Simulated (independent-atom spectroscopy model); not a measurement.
# Microprobe k-ratios of PrB₂Pt₂C

Material: PrB₂Pt₂C, density 11.562 g/cm³ (from a DFT-relaxed cell). k-ratios are calculated against notional pure-element standards by Monte Carlo with 8000 tracks; absorption is included, secondary fluorescence is not, and H to Be give no line. Absorption of lines under 1 keV comes from tables that are poor there, so their k-ratios are uncertain by tens of per cent; lines near an edge of the matrix are ill-defined too.

Beam 15 keV at normal incidence, take-off angle 40°.

```tsv
line	mass share (%)	k-ratio	k / mass fraction	escaping fraction	mean depth (nm)
Pr Lα	25.0	0.239	0.96	0.89	130
B Kα	3.8	0.0381	1.00	0.19	180
Pt Mα	69.1	0.594	0.86	0.71	150
C Kα	2.1	0.00955	0.45	0.13	180
```

Run: 0.63 s of CPU time on 1 thread of Intel(R) Xeon(R) Processor @ 2.60GHz (shared host), peak memory 0.87 GiB. The time includes the standards where they had not yet been cached.
